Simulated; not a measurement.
BeSe:
```
BeSe
1.0
    0.00000     2.58100     2.58100
    2.58100     0.00000     2.58100
    2.58100     2.58100     0.00000
Be Se
1 1
Cartesian
  1.29050   1.29050   1.29050
  2.58100   2.58100   2.58100
```

Relaxed with r²SCAN. Special points in fractions of this cell's reciprocal vectors: Γ (0.000, 0.000, 0.000); X (0.500, 0.000, 0.500); U (0.625, 0.250, 0.625); K (0.375, 0.375, 0.750); L (0.500, 0.500, 0.500); W (0.500, 0.250, 0.750).

Problem. List the band energies nearest the valence-band maximum at these points for the unnamed program at the r²SCAN level (PAW).

Solution. In eV from the valence-band maximum; about four levels below and three above (degenerate sets whole), none deeper than 8.9 eV; points with the same levels are listed once.

| k | below | above |
|---|---|---|
| Γ | 0.00 0.00 0.00 | 5.04 5.60 5.60 5.60 |
| X | -5.19 -2.68 -2.68 | 3.12 4.68 12.69 12.69 |
| U | -4.76 -4.05 -2.23 | 4.26 7.40 10.50 |
| L | -5.80 -1.08 -1.08 | 4.90 6.55 6.55 |
| W | -4.51 -3.84 -3.29 | 6.62 7.91 8.04 |

Space group F-43m (zinc blende). Symmetry was held in the r²SCAN relaxation. The volume moved by 27 % from the start of the relaxation. Spin–orbit coupling is left out wherever it is not named.

Potentials: the later of the program's two PAW sets.
